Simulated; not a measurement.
The following input was run with an electronic-structure code.

```yaml
crystal:
  lattice:
    - [-0.07223156, 3.5160517619, 3.5160517619]
    - [3.5160517619, -0.07223156, 3.5160517619]
    - [3.5160517619, 3.5160517619, -0.07223156]
  atoms:
    - { symbol: Sr, position: [0.4834299771, 0.4834299771, 0.4834299771] }
    - { symbol: S, position: [-0.0234668346, -0.0234668346, -0.0234668346] }
    - { symbol: O, position: [0.8718818543, 0.8718818543, 0.8718818543] }
    - { symbol: O, position: [0.3306774655, 0.9187387688, 0.9187387688] }
    - { symbol: O, position: [0.9187387688, 0.3306774655, 0.9187387688] }
    - { symbol: O, position: [0.9187387688, 0.9187387688, 0.3306774655] }
basis:
  ecutwfc: 420
kpoints:
  mp_grid: { grid: [6, 6, 6] }
hamiltonian:
  xc: pbe
scf:
  occupations: { method: gaussian, width: 0.02 }
output:
  forces: true
  stress: true
  eigenvalues: true
  populations: true
```

It can be run as
```bash
dft run input.yaml --threads 1 --pin off --backend cpu --events-out ev --progress --plain --runs-dir out  # memory cap (--max-ram) not shown
```

Level of theory: DFT PBE, scalar-relativistic, plane waves, PAW.

Part of what the program printed, abridged (iterations and final results):

```
SCF iter   1: F=—  HF=-6712.164242 eV  |F-HF|=—  |Δ(HF+E_count)|=         —  Δρ=9.27e-3  dr2=7.13e-2  ethr=1.77e-3  ⟨swp⟩=7.4  Hψ=5041  notcnv=0
SCF iter   2: F=—  HF=-6712.149217 eV  |F-HF|=—  |Δ(HF+E_count)|=   1.50e-2  Δρ=8.05e-3  dr2=4.77e-2  ethr=1.78e-4  ⟨swp⟩=3.0  Hψ=1961  notcnv=0  defer=56
SCF iter   3: F=—  HF=-6712.140195 eV  |F-HF|=—  |Δ(HF+E_count)|=   9.02e-3  Δρ=2.02e-3  dr2=1.50e-3  ethr=1.19e-4  ⟨swp⟩=2.9  Hψ=1329  notcnv=0  defer=56
SCF iter   4: F=—  HF=-6712.144366 eV  |F-HF|=—  |Δ(HF+E_count)|=   4.17e-3  Δρ=6.18e-4  dr2=1.60e-4  ethr=3.74e-6  ⟨swp⟩=2.1  Hψ=1421  notcnv=0  defer=56
SCF iter   5: F=—  HF=-6712.144694 eV  |F-HF|=—  |Δ(HF+E_count)|=   3.28e-4  Δρ=1.15e-4  dr2=7.71e-6  ethr=4.00e-7  ⟨swp⟩=2.0  Hψ=1344  notcnv=0  defer=56
SCF iter   6: F=—  HF=-6712.144705 eV  |F-HF|=—  |Δ(HF+E_count)|=   1.07e-5  Δρ=5.70e-5  dr2=2.11e-6  ethr=1.93e-8  ⟨swp⟩=2.0  Hψ=1436  notcnv=0  defer=56
SCF iter   7: F=—  HF=-6712.144706 eV  |F-HF|=—  |Δ(HF+E_count)|=   1.71e-6  Δρ=1.25e-5  dr2=1.10e-7  ethr=5.27e-9  ⟨swp⟩=2.0  Hψ=1347  notcnv=0  defer=56
SCF iter   8: F=-6712.144707 eV  HF=-6712.144707 eV  |F-HF|=3.23e-8  |Δ(HF+E_count)|=   2.37e-7  Δρ=3.19e-6  dr2=6.16e-9  ethr=2.50e-10  ⟨swp⟩=11.1  Hψ=4418  notcnv=0
SCF 1 converged in 8 iterations: F = -6712.144707 eV  dr2 = 6.16e-9
SCF converged after 8 iterations
Free energy (F): -6712.144707 eV
Harris-Foulkes:  -6712.144707 eV  (|F-HF|=3.23e-8)
Internal energy: -6712.144707 eV  (E = F + TS)
E sigma→0 (E₀):  -6712.144707 eV
Fermi energy:    7.198153 eV
--- Per-component energies (eV) ---
  E_band       = -207.127888
  E_kinetic    = 1081.061325
  E_local      = -2805.752110  (includes V_loc(G=0)·N_el)
  E_nonlocal   = 423.074721
  E_hartree    = 959.841771
  E_xc         = -569.994346
  E_vxc        = -632.088063  (∫ρ·V_xc dr)
  E_paw        = -3930.948450  (= ΣΔE_a)
  E_vpaw       = -193.115538  (= ΣTr[D̂ρ^β])
  E_aug_tail   = 0.009917  (compensation charges beyond the density's cutoff)
  E_ewald      = -1869.437534
  E_smearing   =  0.000000  (= −TS)
--- Forces (eV/Å), atoms counted from 1 ---
  atom   1  Sr    -0.52540181    -0.52540181    -0.52540181
  atom   2  S     18.64937580    18.64937580    18.64937580
  atom   3  O    -11.44203747   -11.44203747   -11.44203747
  atom   4  O     -6.83057679     0.07430963     0.07430963
  atom   5  O      0.07430963    -6.83057679     0.07430963
  atom   6  O      0.07430963     0.07430963    -6.83057679
--- Stress (GPa, compression-positive) ---
       22.034192       1.817401       1.817401
        1.817401      22.034192       1.817401
        1.817401       1.817401      22.034192
  P = ⅓ Tr σ = 22.0342 GPa (220.342 kbar)
--- Band table (eV; the first three rows and the last of 32) ---
  k-point 0: bands = ["-28.7120", "-20.5288", "-15.8695", "-11.9518", "-11.9518", "-10.6704", "-10.6276", "-10.6276", "-4.6433", "-2.7283", "-2.7283", "-0.3435", "1.5215", "1.5613", "1.5613", "3.0474", "3.0474", "6.2288", "6.2821", "6.2821", "8.1140", "11.0875", "11.2873", "11.2873", "11.9505", "11.9505"]
  k-point 1: bands = ["-28.7112", "-20.5258", "-15.8766", "-11.9943", "-11.9598", "-10.6761", "-10.6240", "-10.6238", "-4.4863", "-2.7089", "-2.6516", "-0.3876", "1.3985", "1.6338", "1.6443", "2.9068", "3.0688", "5.9690", "5.9924", "6.2597", "8.5007", "10.8812", "11.3725", "11.3735", "12.0775", "12.1475"]
  k-point 2: bands = ["-28.7097", "-20.5199", "-15.8910", "-12.0766", "-11.9754", "-10.6883", "-10.6166", "-10.6157", "-4.1764", "-2.6685", "-2.3872", "-0.6348", "1.1529", "1.7894", "1.8461", "2.7226", "3.1267", "5.3715", "5.5053", "6.2312", "9.2391", "10.5793", "11.5752", "11.7033", "12.1918", "12.2912"]
  k-point 31: bands = ["-28.7096", "-20.4820", "-16.0334", "-11.9703", "-11.9703", "-10.6859", "-10.6677", "-10.6677", "-2.8544", "-2.3855", "-1.9733", "-1.9733", "0.7709", "0.7709", "1.2311", "2.6312", "2.6312", "6.2492", "6.2575", "6.2575", "10.6056", "11.7887", "11.8924", "11.8924", "12.3176", "12.5059"]
--- Löwdin populations: 6 sites ---
  site symbol q [e]
     0     Sr      8.2916
     1      S      3.5674
     2      O      6.6539
     3      O      6.8922
     4      O      6.8922
     5      O      6.8922
  spilling = 0.020261 (of n_electrons = 40.000000)
```

The calculation finished and met its thresholds.

Some atoms are far too close here, so the PAW spheres overlap strongly and the numbers are rough.

Timing: the PBE single point behind this (6 atoms in its input) took 8.2 s of wall time on one thread (processor not recorded). The program was a development build.
